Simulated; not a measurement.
CF3 on a (111) slab of CoSi2 (Fm-3m (No. 225)), 6 planes, outer planes Si (top) and Si (bottom), 1 a cell of 48.7 Å², relaxed and still whole (its atoms last):

```xyz
28
Lattice="7.5013 0.0000 0.0000 -3.7507 6.4963 0.0000 0.0000 0.0000 23.0485" Properties=species:S:1:pos:R:3 pbc="T T T"
Si    1.8753    3.2482    8.0000
Si    3.7507    0.0000    8.0000
Si   -1.8753    3.2482    8.0000
Si    0.0000    0.0000    8.0000
Co    1.8753    1.0827    8.7656
Co    0.0000    4.3309    8.7656
Co    5.6260    1.0827    8.7656
Co    3.7507    4.3309    8.7656
Si    3.7507    2.1654    9.5312
Si    1.8753    5.4136    9.5312
Si    0.0000    2.1654    9.5312
Si   -1.8753    5.4136    9.5312
Si    3.7493    4.3317   11.0590
Si    5.6260    1.0811   11.0590
Si    0.0014    4.3317   11.0590
Si    1.8753    1.0827   11.0276
Co    3.7517    2.1661   11.8171
Co    1.8753    5.4136   11.8709
Co   -0.0011    2.1661   11.8171
Co   -1.8753    5.4123   11.8171
Si   -1.8753    3.2482   12.5926
Si    0.0227    0.0131   12.5060
Si    1.8753    3.2220   12.5060
Si    3.7280    0.0131   12.5060
C    -1.8753    3.2482   14.5772
F    -0.7830    3.8794   15.0828
F    -2.9682    3.8785   15.0828
F    -1.8748    1.9866   15.0828
```

Theory: DFT PBE+D3(BJ), scalar-relativistic, plane waves, PAW. Settings: cutoff 420 eV, Γ-centred mesh 3×3×1 on the computed 28-atom cell, Gaussian smearing of 0.10 eV; collinear spin. A dipole correction removes the field between periodic images along c.

It binds with 1.79 eV a molecule against the clean slab and the free molecule (no zero-point or thermal terms); its shortest contact is C–Si 1.99 Å. Take first-order desorption with no barrier to adsorption, no reaction on the face and an assumed prefactor of 10^13 s⁻¹.

Task: How long does a molecule stay at 400 K?

Result: τ = ν⁻¹·exp(E/k_BT) with k_BT = 0.0345 eV: E/k_BT = 51.9, so τ ≈ 4×10^9 s. It doesn't desorb at this temperature.

Task: Where does its peak lie in a desorption experiment heated at 1 K/s?

Result: The peak obeys E/(k_B·T_p²) = (ν/β)·exp(−E/k_BT_p). Solving gives T_p ≈ 632 K (E/k_BT_p = 32.9). An error of 0.1 eV in E moves it by about 35 K, and larger molecules have larger prefactors, which lowers it.

Task: Is this physisorption or chemisorption?

Result: The contact of 1.99 Å is 1.06 times the sum of covalent radii, and deformation and lateral interaction add up to +0.23 eV. This is chemisorption.

The molecule may also break up before it leaves, which wasn't tried.

Wall-clock times, where recorded: PBE+D3(BJ) single point (3 runs, 4 to 28 atoms), 2.3 to 4 s each on 8 threads; PBE+D3(BJ) cell relaxation (3 atoms), 3.6 s on 8 threads; PBE+D3(BJ) relaxation (4 runs, 4 to 28 atoms), 24 s to 3.3 min each on 1 to 8 threads. They ran on Intel Xeon 6975P-C (Granite Rapids) or Intel Xeon Platinum 8259CL (Skylake/Cascade Lake), where recorded. Launch command of the longest: `dft run input.yaml --threads 8 --pin off --max-ram 20480MiB --backend cpu --events-out ev --progress --plain --runs-dir out`. The times give a sense of scale, and aren't a controlled comparison. Some hosts were shared, and the program was a development build.
